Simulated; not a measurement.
Question: Bulk modulus by a P(V) fit from PBE minus that from PBEsol (% of the latter), each on its own relaxed cell (plane waves, PAW; no spin–orbit coupling, no Hubbard U), over 51 phases of the class «carbides, borides and silicides»: what sign and size do you expect?

Answer: Mean -7 %, median -6 %, mean absolute 7 %; eight in ten lie between -11 and -4 %, and 0 % are above zero.

Some cases that may be named, with their rank among the 51 from the lowest: SiNi3, Cu3Au type -11 % (rank 5); Y3Si5, P-62m (Y on 3f, Si on 2d, Si on 3g) -11 % (rank 7); Ti5Si, R32 (Ti on 6c, Ti on 9d, Si on 3b) -7 % (rank 25); ScC, rock salt -6 % (rank 26); CaB6, Pm-3m (Ca on 1a, B on 6f) -2 % (rank 48); LiC6, Cmmm (C on 4i, C on 4i, C on 4i, Li on 2c) 0 % (rank 51).

The phases are those computed here (of each formula those with measured values and the lowest at some level), not a balanced benchmark, and neither functional is the truth. Pairs that end in unlike spin orders or unlike minima (c/a over 6 % apart, 30 % for weakly bound crystals), magnets with 4f shells, solids of gases and phases set aside for tests are left out.

1 of the phases carry moments, in the orders computed and without U.

Typed or built starts, not in the databases checked: Y3Si5, P-62m (Y on 3f, Si on 2d, Si on 3g); LiC6, Cmmm (C on 4i, C on 4i, C on 4i, Li on 2c). Standing as an ambient phase not checked: ScC, rock salt; Ti5Si, R32 (Ti on 6c, Ti on 9d, Si on 3b). Began spin-polarised and lost the moments: SiNi3, Cu3Au type with PBE. All cells were relaxed under the symmetry of their starts (and spin orders); stability against distortions was not tested throughout. Named crystals with no word on spin ran without spin polarisation. Spin–orbit coupling is left out wherever it is not named.

Potentials: the later of the program's two PAW sets.

The program is a plane-wave DFT code.
